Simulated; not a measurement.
SrO, NiAs type, relaxed with r2SCAN, was run under altered settings. All numbers are computed, without spin polarisation but where a row says otherwise.

```
CELL_PARAMETERS angstrom
3.56324 0.00000 0.00000
-1.78162 3.08585 0.00000
0.00000 0.00000 6.25510
ATOMIC_POSITIONS crystal
Sr 0.00000 0.00000 0.00000
Sr 0.00000 0.00000 0.50000
O 0.33333 0.66667 0.25000
O 0.66667 0.33333 0.75000
```

The base run's other keys:
```yaml
kpoints:
  mp_grid: { grid: [6, 6, 4] }
hamiltonian:
  xc: pbe
scf:
  occupations: { method: fixed }
  n_extra_bands: 5
```

It takes 6 iterations with 1299 plane waves at 420 eV and 21 k points, and leaves a mean stress of +1.95 GPa. The gap over this mesh is 3.442 eV. It ran on 4 threads of Arm Neoverse N1 (shared host).

Outcomes, with energy and stress as changes against the base:
```csv
setting,outcome,ΔF (meV/atom),Δ mean stress (GPa),gap on the mesh (eV),iterations,wall time
scf.occupations: methfessel_paxton 0.5,converged,0.0,0.00,3.442,6,1 s
scf.mixing.preconditioner: resta,converged,0.0,0.00,3.442,6,1.1 s
basis.ecutwfc: 300,"converged, warned",+219,-0.28,3.403,7,0.88 s
scf.convergence.dr2_threshold: 0.0001,"converged, warned",0.0,0.0,3.442,6,1.2 s
hamiltonian.dispersion: d3bj,converged,-244,-2.30,3.442,6,1.1 s
scf.occupations: cold 0.5,converged,0.0,0.00,3.442,6,1.1 s
scf.occupations: fermi_dirac 0.001,converged,0.0,0.00,3.442,6,1.1 s
basis.ecutwfc: 500,converged,-2.8,0.00,3.442,6,1.3 s
basis.ecutwfc: 350,"converged, warned",+43,-0.11,3.449,7,0.91 s
crystal.symmetry.detect: false,converged,0.0,0.00,3.442,6,4.7 s
scf.occupations: cold 0.2,converged,0.0,0.00,3.442,6,1.1 s
scf.occupations: fermi_dirac 0.05,converged,0.0,0.00,3.442,6,1.1 s
accuracy: low,converged,0.0,0.00,3.442,6,1.1 s
magnetization.initial_magnetization: 2.0,refused,–,–,–,–,0.05 s
```
A dash marks a value that wasn't obtained or can't be compared. Stress is positive in compression. The base took 1 s.

- basis.ecutwfc: 300. 785 plane waves in place of 1299. The free energy moves by +219 meV an atom, the mean stress by -0.28 GPa and the gap on the mesh by -0.039 eV (to 3.403). The basis is too small: these are errors of the cutoff. Warned: cutoff below recommended.
- scf.convergence.dr2_threshold: 0.0001. It converges in 6 iterations, as the base does. Even so loose a threshold leaves the results unchanged here, which can't be counted on. Warned: convergence withheld, force scf threshold loose, stress scf threshold loose.
- hamiltonian.dispersion: d3bj. The free energy moves by -244 meV an atom, the mean stress by -2.30 GPa and the gap on the mesh by 0.000 eV (to 3.442). A pairwise correction adds to energy, forces and stress and leaves the bands alone.
- basis.ecutwfc: 500. 1763 plane waves in place of 1299. The free energy moves by -2.8 meV an atom, the mean stress by 0.00 GPa and the gap on the mesh by +0.001 eV (to 3.442). The base cutoff was converged to that degree.
- basis.ecutwfc: 350. 1051 plane waves in place of 1299. The free energy moves by +43 meV an atom, the mean stress by -0.11 GPa and the gap on the mesh by +0.007 eV (to 3.449). The basis is too small: these are errors of the cutoff. Warned: cutoff below recommended.
- magnetization.initial_magnetization: 2.0. The input is refused before any iteration. Error: inconsistent input (scf.occupations.method, magnetization): a σ = 0 step fill (method: fixed, or a smearing width below the step floor) with no hard lock on the total moment puts the same N_el/2 bands in each spin channel, which gives a total moment of zero, but the starting moments sum to +2.0000 μB […]

Within 1 meV an atom, 0.1 GPa and 0.005 eV of the base stay: scf.occupations: methfessel_paxton 0.5; scf.mixing.preconditioner: resta; scf.convergence.dr2_threshold: 0.0001; scf.occupations: cold 0.5; scf.occupations: fermi_dirac 0.001; crystal.symmetry.detect: false; scf.occupations: cold 0.2; scf.occupations: fermi_dirac 0.05; accuracy: low.
